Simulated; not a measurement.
Geometry optimisation: input, command and trajectory.

```yaml
crystal:
  lattice:
    - [3.816813114, 0.0, 0.0]
    - [-1.908406557, 3.3054571182, 0.0]
    - [0.0, 0.0, 5.4525906202]
  atoms:
    - { symbol: Hf, position: [0.0, 0.0, 0.0] }
    - { symbol: Hf, position: [0.0, 0.0, 0.5] }
    - { symbol: Ge, position: [0.3333333333, 0.6666666667, 0.25] }
    - { symbol: Ge, position: [0.6666666667, 0.3333333333, 0.75] }
basis:
  ecutwfc: 420
kpoints:
  mp_grid: { grid: [6, 6, 4] }
hamiltonian:
  xc: pbe
scf:
  occupations: { method: gaussian, width: 0.1 }
  lower_state_search: "off"
output:
  forces: true
  stress: true
  eigenvalues: true
relax:
  adjacent_minimum: "off"
  f_tol: 0.04
  max_steps: 70
  cell: { stress_tol: 0.4 }
```

```bash
dft run input.yaml --threads 1 --pin off --max-ram 2560MiB --backend cpu --events-out ev --progress --plain --runs-dir out
```

All numbers below come from DFT PBE, scalar-relativistic, plane waves, PAW.

Of 11 frames 9 are shown, positions in Å and forces in eV/Å; the SCF threshold varies from step to step. Steps run on the plane waves of an earlier cell, with a Pulay correction in the pressure. The basis is chosen afresh for the last frame, the zero of the energies, and at times for earlier ones too; energy and pressure step there, also at an unchanged geometry. Here that happened at step 8 (-15 meV/atom, 1.2 GPa); the frames before carry an error of that size.

```xyz
4
Lattice="3.8168 0.0000 0.0000 -1.9084 3.3055 0.0000 0.0000 0.0000 5.4526" Properties=species:S:1:pos:R:3:forces:R:3 pbc="T T T" step=1 free_energy_over_end_meV_per_atom=699.73 pressure_GPa=39.75
Hf    0.0000    0.0000    0.0000    0.0000    0.0000    0.0000
Hf    0.0000    0.0000    2.7263    0.0000    0.0000    0.0000
Ge    0.0000    2.2036    1.3631    0.0000    0.0000    0.0000
Ge    1.9084    1.1018    4.0894    0.0000    0.0000    0.0000
4
Lattice="3.8854 0.0000 0.0000 -1.9427 3.3649 0.0000 0.0000 0.0000 5.7184" Properties=species:S:1:pos:R:3:forces:R:3 pbc="T T T" step=2 free_energy_over_end_meV_per_atom=345.46 pressure_GPa=22.09
Hf    0.0000    0.0000    0.0000    0.0000    0.0000    0.0000
Hf    0.0000    0.0000    2.8592    0.0000    0.0000    0.0000
Ge    0.0000    2.2433    1.4296    0.0000    0.0000    0.0000
Ge    1.9427    1.1216    4.2888    0.0000    0.0000    0.0000
4
Lattice="3.9137 0.0000 0.0000 -1.9568 3.3893 0.0000 0.0000 0.0000 5.9841" Properties=species:S:1:pos:R:3:forces:R:3 pbc="T T T" step=3 free_energy_over_end_meV_per_atom=150.90 pressure_GPa=11.01
Hf    0.0000    0.0000    0.0000    0.0000    0.0000    0.0000
Hf    0.0000    0.0000    2.9920    0.0000    0.0000    0.0000
Ge    0.0000    2.2595    1.4960    0.0000    0.0000    0.0000
Ge    1.9568    1.1298    4.4880    0.0000    0.0000    0.0000
4
Lattice="3.9085 0.0000 0.0000 -1.9543 3.3849 0.0000 0.0000 0.0000 6.2497" Properties=species:S:1:pos:R:3:forces:R:3 pbc="T T T" step=4 free_energy_over_end_meV_per_atom=55.21 pressure_GPa=3.87
Hf    0.0000    0.0000    0.0000    0.0000    0.0000    0.0000
Hf    0.0000    0.0000    3.1249    0.0000    0.0000    0.0000
Ge    0.0000    2.2566    1.5624    0.0000    0.0000    0.0000
Ge    1.9543    1.1283    4.6873    0.0000    0.0000    0.0000
4
Lattice="3.8571 0.0000 0.0000 -1.9286 3.3404 0.0000 0.0000 0.0000 6.5207" Properties=species:S:1:pos:R:3:forces:R:3 pbc="T T T" step=5 free_energy_over_end_meV_per_atom=19.34 pressure_GPa=-0.12
Hf    0.0000    0.0000    0.0000    0.0000    0.0000    0.0000
Hf    0.0000    0.0000    3.2603    0.0000    0.0000    0.0000
Ge    0.0000    2.2269    1.6302    0.0000    0.0000    0.0000
Ge    1.9286    1.1135    4.8905    0.0000    0.0000    0.0000
4
Lattice="3.8325 0.0000 0.0000 -1.9163 3.3191 0.0000 0.0000 0.0000 6.5697" Properties=species:S:1:pos:R:3:forces:R:3 pbc="T T T" step=7 free_energy_over_end_meV_per_atom=18.03 pressure_GPa=0.03
Hf    0.0000    0.0000    0.0000    0.0000    0.0000    0.0000
Hf    0.0000    0.0000    3.2849    0.0000    0.0000    0.0000
Ge    0.0000    2.2127    1.6424    0.0000    0.0000    0.0000
Ge    1.9163    1.1064    4.9273    0.0000    0.0000    0.0000
4
Lattice="3.8325 0.0000 0.0000 -1.9163 3.3191 0.0000 0.0000 0.0000 6.5697" Properties=species:S:1:pos:R:3:forces:R:3 pbc="T T T" step=8 free_energy_over_end_meV_per_atom=2.62 pressure_GPa=1.19
Hf    0.0000    0.0000    0.0000    0.0000    0.0000    0.0000
Hf    0.0000    0.0000    3.2849    0.0000    0.0000    0.0000
Ge    0.0000    2.2127    1.6424    0.0000    0.0000    0.0000
Ge    1.9163    1.1064    4.9273    0.0000    0.0000    0.0000
4
Lattice="3.8223 0.0000 0.0000 -1.9112 3.3102 0.0000 0.0000 0.0000 6.6366" Properties=species:S:1:pos:R:3:forces:R:3 pbc="T T T" step=9 free_energy_over_end_meV_per_atom=0.27 pressure_GPa=0.35
Hf    0.0000    0.0000    0.0000    0.0000    0.0000    0.0000
Hf    0.0000    0.0000    3.3183    0.0000    0.0000    0.0000
Ge    0.0000    2.2068    1.6592    0.0000    0.0000    0.0000
Ge    1.9112    1.1034    4.9775    0.0000    0.0000    0.0000
4
Lattice="3.8186 0.0000 0.0000 -1.9093 3.3070 0.0000 0.0000 0.0000 6.6646" Properties=species:S:1:pos:R:3:forces:R:3 pbc="T T T" step=11 free_energy_over_end_meV_per_atom=0.00 pressure_GPa=-0.02
Hf    0.0000    0.0000    0.0000    0.0000    0.0000    0.0000
Hf    0.0000    0.0000    3.3323    0.0000    0.0000    0.0000
Ge    0.0000    2.2047    1.6661    0.0000    0.0000    0.0000
Ge    1.9093    1.1023    4.9984    0.0000    0.0000    0.0000
```

The start puts this composition into another compound's structure type, which needn't suit it. At the end the space group is P6_3/mmc (tolerance 0.05 Å).

The run took 57 s on 1 thread of Arm Neoverse V1, with other jobs on the host, peak memory 0.4 GiB.

The k mesh is coarse. Spin–orbit coupling is left out, which can shift energies with elements as heavy as these.